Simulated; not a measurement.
## SiC, first-principles data

SiC:
```cif
data_C4Si4
_chemical_formula_sum 'C4 Si4'
_space_group_name_H-M_alt 'Fm-3m'
_space_group_IT_number 225
_space_group_name_Hall '-F 4 2 3'
_cell_length_a 4.02804
_cell_length_b 4.02804
_cell_length_c 4.02804
_cell_angle_alpha 90.000
_cell_angle_beta 90.000
_cell_angle_gamma 90.000
loop_
_atom_site_label
_atom_site_type_symbol
_atom_site_symmetry_multiplicity
_atom_site_Wyckoff_symbol
_atom_site_fract_x
_atom_site_fract_y
_atom_site_fract_z
_atom_site_occupancy
C1 C 4 a 0.00000 0.00000 0.00000 1
Si1 Si 4 b 0.50000 0.50000 0.50000 1
```
(The calculation used a cell of 2 atoms; values per cell refer to that cell.)

Space group Fm-3m (No. 225), rock salt; conventional cell a = b = c = 4.0280 Å, α = β = γ = 90.00°.

Method: plane-wave PAW r²SCAN. Geometry: relaxed at this level of theory. Other levels are named where they apply.

### Cell and energy

* **Volume per atom**: 8.17 Å³
* **Density**: 4.08 g/cm³
* **Formation energy from the elements (no fitted shifts)**: 0.52 eV/atom

### Electronic structure

Electronic character: metallic (no gap)
Density of states at the Fermi level: 0.12 states/eV per atom (mean over ±0.08 eV)

### Mechanics

- Bulk modulus (Birch–Murnaghan fit): 266 GPa
- Pressure derivative B′: 4.5
- Elastic constants (relaxed ions, GPa): C11 = 439, C12 = 177, C44 = 385
- Mechanical stability: stable (all eigenvalues of C positive)
- Hill bulk and shear moduli: 264 and 250 GPa
- Young's modulus: 570 GPa
- Poisson's ratio: 0.14
- Debye temperature from the elastic constants: 1270 K

This is a known high-pressure phase of the composition, computed here at zero pressure and temperature. Symmetry was held in the r²SCAN relaxation; its stability against distortions is not shown here. Its formation energy is positive at this level, so at zero pressure this phase lies above the separate elements in energy. As this level gives no gap, shear constants depend on the k-mesh and smearing (Fermi–Dirac, 0.1 eV here). The references are graphite and diamond-structure silicon, computed at this level.

Potentials: the later of the program's two PAW sets.
